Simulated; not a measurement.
SiO₂ in space group Pbcn (No. 60; Si on 4c, O on 8d) at seven volumes, DFT-PBEsol with PAW potentials, shape and atoms relaxed at each. One row is withheld.

```tsv
V (Å³/atom)	P (GPa)	gap on the k-mesh (eV)
7.015	35.46	7.30
7.246	21.75	6.71
7.477	10.01	6.15
7.708	-0.01	5.63
7.940	-8.56	5.13
8.171	-15.81	4.67
8.402	?	?
```

**Question.** Fit the shown pressures and predict the withheld one.

**Answer.** P = (3/2)B₀(x^(7/2) − x^(5/2))[1 + (3/4)(B′ − 4)(x − 1)] with x = (V₀/V)^(2/3). Least squares on the six rows gives V₀ = 7.708 Å³/atom, B₀ = 308 GPa, B′ = 4.28. At V = 8.402, x = 0.9441 and P = -22.09 GPa. The run itself gave -21.90 GPa.

**Question.** Do the same for the gap.

**Answer.** A parabola in y = ln(V/V₀) gives E_g = 5.63 + (-16.9)y + (9)y² eV; at y = 0.0862 that is 4.23 eV. The run gave 4.24 eV.

The workflow started from a Materials Project entry. This is the α-PbO₂-type structure of seifertite, a high-pressure form of silica; the stable phase at ambient conditions is quartz. Symmetry was held in the PBEsol relaxation; its stability against distortions is not shown here.

Potentials: the later of the program's two PAW sets.
